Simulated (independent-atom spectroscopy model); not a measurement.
**X-ray reflectivity of BaTiO₃ / ZrN / C / Ag / GaAs**

Simulated: specular X-ray reflectivity by Parratt recursion with Névot-Croce roughness and Henke factors; no beam divergence or background; θ is the grazing angle of incidence, not 2θ. Photon energy 8047.8 eV; layers from the top.

| layer | density (g/cm³) | thickness (nm) | roughness of its top (nm) |
| --- | --- | --- | --- |
| BaTiO₃ | 5.31 | 3.82 | 0.46 |
| ZrN | 6.92 | 17.1 | 0.48 |
| C | 2.03 | 28.2 | 0.56 |
| Ag | 10.25 | 25.3 | 0.92 |
| GaAs | 5.32 | substrate | 0.47 |

(θ (°), log₁₀ R): (0.060, -0.02), (0.070, -0.02), (0.080, -0.02), (0.090, -0.02), (0.100, -0.03), (0.110, -0.03), (0.120, -0.03), (0.130, -0.03), (0.140, -0.04), (0.150, -0.04), (0.160, -0.04), (0.170, -0.05), (0.180, -0.05), (0.190, -0.06), (0.200, -0.06), (0.210, -0.06), (0.220, -0.07), (0.230, -0.07), (0.240, -0.09), (0.250, -0.08), (0.260, -0.09), (0.270, -0.10), (0.280, -0.10), (0.290, -0.11), (0.300, -0.13), (0.310, -0.18), (0.320, -0.14), (0.330, -0.16), (0.340, -0.18), (0.350, -0.21), (0.360, -0.26), (0.370, -0.37), (0.380, -0.74), (0.390, -1.48), (0.400, -0.49), (0.410, -0.49), (0.420, -0.70), (0.430, -0.94), (0.440, -0.79), (0.450, -0.67)

The reflectivity stays below one half from 0.37° on. Away from its ends the grid shows 3 minima deeper than 0.02 in log₁₀ R, and log₁₀ R is -0.7 at 0.45°.
